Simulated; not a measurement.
**ScI2, a known structure type with other elements, at an estimated volume**

```
I Sc
1.0
     0.00000    0.00000    6.25840
     6.24803    0.00000    0.00000
     3.12402    5.86745   -3.12920
I Sc
4 2
Cartesian
  1.3828 1.3860 0.0000
  7.9893 4.4814 3.1292
  4.5068 4.4814 0.0000
  4.8653 1.3860 3.1292
  0.0000 0.0000 1.5646
  0.0000 0.0000 4.6938
```

Single point with PBE, no spin polarisation. Cutoff 420 eV, PAW datasets, 6×6×6 Γ-centred k mesh, fermi-dirac filling (width 0.1 eV).

Q: Is it stable against the elements?

A: -0.42 eV an atom against the elements' usual phases (free molecules for gases, crystals otherwise, with no correction for O₂ or N₂), so it is bound against them; other compounds may still compete. Relaxing would lower it.

Q: Is there a gap?

A: It is a metal, with about 5.5 states/eV a cell as the mean within 0.25 eV of the Fermi level, mostly Sc d (83 %).

Q: What does the stress say?

A: The pressure is 14.1 GPa (compression positive), so with the atoms held at these fractions the cell would first expand; the forces are large, so a full relaxation may end otherwise. The principal stresses 12.8, 12.9, 16.6 GPa differ, so its shape would change too.

Q: Give the Bader charges.

A: Bader charges in e: Sc +1.28, I -0.64. In the mean Sc gives up most and I takes most.

Q: What do density and ELF say about some of the short contacts?

A: I–Sc at 2.51 Å: least valence density 0.46 e/Å³ and ELF 0.25 there. Both are smooth PAW fields, read partly inside the augmentation spheres.

Q: Which atom feels the largest force, and which way?

A: The largest is on I1 (and as large on other atoms): 4.49 eV/Å, components (3.19, 3.16, 0.00). It makes 141° with the line to a nearest neighbour, Sc5 at 2.51 Å, pointing away from it.

Origin: a known structure type with other elements, at an estimated volume, so it need not be a known compound. Caveats: atoms or cell far from equilibrium.

Timing: the run behind this (6 atoms in its input) took 2.3 min of wall time on one thread (processor not recorded). The program was a development build.
